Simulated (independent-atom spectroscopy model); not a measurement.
**X-ray reflectivity of Nb₂O₅ / Si**

Model calculation of the specular X-ray reflectivity by Parratt recursion with Névot-Croce roughness and Henke factors; no beam divergence or background; θ is the grazing angle of incidence, not 2θ. Photon energy 6930.3 eV; layers from the top.

| layer | density (g/cm³) | thickness (nm) | roughness of its top (nm) |
| --- | --- | --- | --- |
| Nb₂O₅ | 3.92 | 3.37 | 0.71 |
| Si | 2.33 | substrate | 0.25 |

```
θ (°)  log₁₀ R
  0.1    -0.02
 0.15    -0.03
  0.2    -0.04
 0.25    -0.10
  0.3    -0.81
 0.35    -1.15
  0.4    -1.40
 0.45    -1.59
  0.5    -1.76
 0.55    -1.92
  0.6    -2.06
 0.65    -2.20
  0.7    -2.34
 0.75    -2.47
  0.8    -2.60
 0.85    -2.73
  0.9    -2.87
 0.95    -3.01
    1    -3.15
 1.05    -3.31
  1.1    -3.46
 1.15    -3.63
  1.2    -3.81
 1.25    -4.01
  1.3    -4.22
 1.35    -4.46
  1.4    -4.74
 1.45    -5.07
  1.5    -5.47
 1.55    -5.91
  1.6    -6.04
 1.65    -5.79
  1.7    -5.56
 1.75    -5.39
  1.8    -5.28
 1.85    -5.21
  1.9    -5.17
 1.95    -5.16
    2    -5.15
 2.05    -5.17
  2.1    -5.19
 2.15    -5.23
  2.2    -5.28
 2.25    -5.33
  2.3    -5.40
 2.35    -5.47
  2.4    -5.55
 2.45    -5.63
  2.5    -5.72
 2.55    -5.81
  2.6    -5.91
 2.65    -6.00
  2.7    -6.10
 2.75    -6.19
  2.8    -6.27
 2.85    -6.35
  2.9    -6.41
 2.95    -6.46
    3    -6.50
 3.05    -6.54
```

The reflectivity stays below one half from 0.3° on. Away from its ends the grid shows 1 minimum deeper than 0.02 in log₁₀ R, and log₁₀ R is -6.5 at 3.05°.
